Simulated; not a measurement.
How far is this LaTl from the hull?

Level of theory: DFT PBE, scalar-relativistic, plane waves, PAW. All cells share a 420 eV cutoff and Γ-centred k meshes spaced at most about 0.3 Å⁻¹ (about 0.25 or finer for metals, 2π included). No spin polarisation.

Energies over the elements count from the elements' standard structures at the same level, with no fitted energy shifts.

Temperature and zero-point effects are left out. Spin–orbit coupling, which can matter for Tl, is left out.

The competitors are the elements and 5 reference phases of this chemical system (from databases or known types: La3Tl, La3Tl5, La5Tl3, LaTl, LaTl3), relaxed at the same level; other known phases may be missing.

The candidate was reached from: TbSb type (Fm-3m).

```xyz
2
Lattice="0.0000 3.3168 3.3168 3.3168 0.0000 3.3168 3.3168 3.3168 0.0000" Properties=species:S:1:pos:R:3 pbc="T T T"
La    3.3168    3.3168    3.3168
Tl    0.0000    0.0000    0.0000
```

Question: Is it stable, and against what?

Answer: Not the lowest form: another structure of the same formula lies lower. Its formation energy is -0.132 eV/atom. The lowest competing phase at this composition is this:

```json
{"phase": "LaTl", "space group": "Pm-3m (No. 221)", "source": "Materials Project", "share of atoms": "1.0000", "ΔE_f (eV/atom)": "-0.422"}
```

The candidate lies 0.29 eV/atom above this phase. The candidate matches no cell in the subsets of the Crystallography Open Database and the Materials Project at hand. The margin is far too high for a likely synthesis. It has the rock salt type.
